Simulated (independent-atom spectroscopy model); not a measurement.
# Ba₃CuSb₂O₉: electron backscattering and penetration

Material: Ba₃CuSb₂O₉, density 6.553 g/cm³ (from a DFT-relaxed cell). Monte Carlo simulation with 6000 electron tracks, free-atom Dirac elastic cross sections and the Joy-Luo stopping power; no straggling, secondaries or channelling.

Beam tilt 70° from the normal.

```
beam (keV)  backscatter coefficient  mean exit energy / beam energy  depth holding 99 % of tracks (nm)  median deposition depth (nm)  radius holding 90 % of exits (nm)
        15                     0.61                            0.83                                770                           190                                450
        25                     0.63                            0.84                               1900                           470                               1000
        30                     0.63                            0.84                               2400                           640                               1400
```

Run: 1.3 s of CPU time on 1 thread of Intel(R) Xeon(R) Processor @ 2.60GHz (shared host), peak memory 0.87 GiB.
